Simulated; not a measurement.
SiGeBN:
Space group R3m, hexagonal axes (No. 160); a = 3.2642 Å, b = 3.2642 Å, c = 16.3268 Å, α = 90.00°, β = 90.00°, γ = 120.00°

```json
[
 {"atom": "B", "site": "3a", "symmetry": "3m", "x": "0.0000", "y": "0.0000", "z": "0.9887"},
 {"atom": "N", "site": "3a", "symmetry": "3m", "x": "0.0000", "y": "0.0000", "z": "0.8907"},
 {"atom": "Ge", "site": "3a", "symmetry": "3m", "x": "0.0000", "y": "0.0000", "z": "0.5086"},
 {"atom": "Si", "site": "3a", "symmetry": "3m", "x": "0.0000", "y": "0.0000", "z": "0.3620"}
]
```
(The calculation used a cell of 4 atoms; values per cell refer to that cell.)

Relaxed at zero pressure with the unnamed program at the PBE+D3(BJ) level (PAW).

Problem. The volume is lowered by 6 % and shape and atoms relax at that volume. What pressure results, and how do the axes share the change?

Solution. 8.9 GPa; a -2.4 %, b -2.4 %, c -1.4 %; the energy rises by 20 meV/atom.

Problem. Give the new structure.

Solution. 
Space group R3m, hexagonal axes (No. 160); a = b = 3.187 Å, c = 16.095 Å, α = β = 90.00°, γ = 120.00°

```csv
atom,site,symmetry,x,y,z
B,3a,3m,0.0000,0.0000,0.9886
N,3a,3m,0.0000,0.0000,0.8904
Ge,3a,3m,0.0000,0.0000,0.5079
Si,3a,3m,0.0000,0.0000,0.3630
```

The phase is kept; no other phase was compared at this pressure.

The start of the workflow was typed in or built on a structure type; neither database checked (COD, Materials Project) lists it. Whether it is the stable phase at ambient conditions was not checked. The cell was relaxed with PBE+D3(BJ) under the symmetry of its start; its stability against distortions is not shown here. Its formation energy is positive at this level, so the cell may be metastable or incomplete.

Potentials: the earlier of the program's two PAW sets.
